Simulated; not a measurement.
The start is a generated cell, ZnCu built in the AFLOW prototype AB_hP6_191_f_ad (B35, as in CoSn). A full variable-cell relaxation at zero pressure is run with PBE (plane waves to 420 eV, PAW, scalar-relativistic). The first steps use a coarse 8×8×9 k-mesh.

Initial structure:
```yaml
crystal:
  lattice:
    - [4.78537, 0.00000, 0.00000]
    - [-2.39269, 4.14425, 0.00000]
    - [0.00000, 0.00000, 3.86138]
  atoms:
    - { symbol: Zn, position: [0.50000, 0.00000, 0.00000] }
    - { symbol: Zn, position: [0.50000, 0.50000, 0.00000] }
    - { symbol: Zn, position: [0.00000, 0.50000, 0.00000] }
    - { symbol: Cu, position: [0.00000, 0.00000, 0.00000] }
    - { symbol: Cu, position: [0.33333, 0.66667, 0.50000] }
    - { symbol: Cu, position: [0.66667, 0.33333, 0.50000] }
```

Question: What pressure does the first self-consistent step give?

Answer: +27.8 GPa (positive: the cell is compressed).

Question: By how much does the energy per atom fall from start to end?

Answer: 0.21 eV/atom.

Question: How does the volume per atom move from start to end?

Answer: +22.8 %, from 12.76 to 15.68 Å³/atom.

The space group stays P6/mmm (No. 191) (the run could not lower it); the end is AFLOW prototype AB_hP6_191_f_ad (B35, as in CoSn), with 6 atoms in the primitive cell. Final values are on a 11×11×11 k-mesh of the relaxed cell. No spin polarisation in the result.

The run could not lose the symmetry of its start: the end is stationary, and may be a saddle point rather than a minimum.

All atoms sit on sites fixed by symmetry, so only the cell could relax.

The relaxed structure here is a generated cell of ZnCu: the first start was made by placing the elements on the sites of a structure type, and the end was not matched to a known phase here, so it may be hypothetical. Known forms of ZnCu include space group No. 221.
